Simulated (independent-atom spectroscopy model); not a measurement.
# X-ray reflectivity of MoSe₂ / Pt / MgO / SrTiO₃

Simulated: specular X-ray reflectivity by Parratt recursion with Névot-Croce roughness and Henke factors; no beam divergence or background; θ is the grazing angle of incidence, not 2θ. Photon energy 10000 eV; layers from the top.

```
 layer  density (g/cm³)  thickness (nm)  roughness of its top (nm)
 MoSe₂              5.9            2.28                       0.15
    Pt            20.97            48.9                       0.31
   MgO             3.24            2.25                       0.64
SrTiO₃             5.12       substrate                       0.57
```

(θ (°), log₁₀ R): (0.060, -0.01), (0.070, -0.01), (0.080, -0.01), (0.090, -0.01), (0.100, -0.01), (0.110, -0.01), (0.120, -0.01), (0.130, -0.01), (0.140, -0.02), (0.150, -0.02), (0.160, -0.02), (0.170, -0.02), (0.180, -0.02), (0.190, -0.02), (0.200, -0.02), (0.210, -0.03), (0.220, -0.03), (0.230, -0.03), (0.240, -0.03), (0.250, -0.03), (0.260, -0.04), (0.270, -0.04), (0.280, -0.04), (0.290, -0.04), (0.300, -0.05), (0.310, -0.05), (0.320, -0.05), (0.330, -0.06), (0.340, -0.06), (0.350, -0.07), (0.360, -0.07), (0.370, -0.08), (0.380, -0.09), (0.390, -0.10), (0.400, -0.11), (0.410, -0.12), (0.420, -0.14), (0.430, -0.17), (0.440, -0.21), (0.450, -0.27)

Away from its ends the grid shows no minima deeper than 0.02 in log₁₀ R, and log₁₀ R is -0.3 at 0.45°.
